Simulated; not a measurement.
Crystals of one structure type (CdI2 type), relaxed and computed with PBE in a plane-wave PAW code.

| crystal | a (Å) | V (Å³/atom) | ΔH_f (eV/atom) | gap (eV) |
|---|---|---|---|---|
| TiSe2 | ? | ? | ? | ? |
| ZrSe2 | 3.801 | 28.74 | -1.36 | 0.42 |
| SnSe2 | 3.872 | 30.33 | -0.34 | 0.69 |
| PtSe2 | 3.752 | 26.33 | -0.40 | 0.81 |

Task: What belongs in the gaps?

Result: 
- TiSe2, a (Å): 3.542
- TiSe2, V (Å³/atom): 24.26
- TiSe2, ΔH_f (eV/atom): -1.12
- TiSe2, gap (eV): none

Relaxed far from the usual cell of the phase: SnSe2, CdI2 type; PtSe2, CdI2 type. Weakly bound layers, chains or molecules computed without a dispersion correction, so cells and soft constants are ill determined: TiSe2, CdI2 type; ZrSe2, CdI2 type; SnSe2, CdI2 type; PtSe2, CdI2 type. All cells were relaxed under the symmetry of their starts (and spin orders); stability against distortions was not tested throughout. Rows with no word on spin ran without spin polarisation. Scalar-relativistic: spin–orbit coupling is off unless named, which matters more the heavier the elements.

Potentials: the later of the program's two PAW sets.

Formation energies count from the lowest solids of the elements computed at the same level, not from gases.
